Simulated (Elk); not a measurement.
An Elk run on In2Au with settings drawn from a wide range, so not all are converged; totals and levels move with the basis, and no second program has checked them. Level of theory: Elk 11.2.3 with local patches, DFT, LDA (von Barth-Hedin), all-electron APW+lo, Dirac cores, scalar-relativistic bands. Elk's input is in atomic units.

Command: `OMP_NUM_THREADS=1 elk` The run took 3.1 min on 1 thread of Intel(R) Xeon(R) 6975P-C (Granite Rapids), on a shared host, peak memory 0.25 GiB.

```
tasks
  0
  110
  115
  10

xctype
  5

rgkmax
  9

gmaxvr
  18

lmaxapw
  10

lmaxo
  8

lmaxi
  2

nrmtscf
  1.5

nempty
  12

epspot
  1e-07

epsengy
  0.0001

maxscl
  60

swidth
  0.008

stype
  3

lradstp
  4

mixtype
  1

hmaxvr
  6

tforce
  .false.

sppath
  './'

avec
  0.00000000000 6.06046918760 6.06046918760
  6.06046918760 0.00000000000 6.06046918760
  6.06046918760 6.06046918760 0.00000000000

atoms
  2
  'In.in'
  2
  0.250000000000 0.250000000000 0.250000000000   0.000 0.000 0.000
  0.750000000000 0.750000000000 0.750000000000   0.000 0.000 0.000
  'Au.in'
  1
  0.000000000000 0.000000000000 0.000000000000   0.000 0.000 0.000

ngridk
  9 9 9

wplot
  120 100 1
  -0.55 0.3
```

Muffin-tin radii in the species files: Au 2.03, In 1.89 bohr.

The geometry is COD entry 9009001, unchecked; take it as a test cell. The listed cell was then made from it by scaling, straining or moving an atom.

Spin–orbit coupling is left out, though it moves levels of the heavy atoms by tenths of an eV or more.

Task: What does the run give?

Result: It converged; total energy -30796.4709 Ha, charge error 0.0196 e; sphere charges In1 45.49, In2 45.49, Au3 75.71 e; gap none; In1 core levels 1s 27699.8, 2s 4143.8, 2p1/2 3866.3, 2p3/2 3655.7, 3s 782.5, 3p1/2 670.3, 3p3/2 632.3, 3d3/2 433.1, 3d5/2 425.3, 4s 115.2 eV below the Fermi level; 27 SCF iterations.
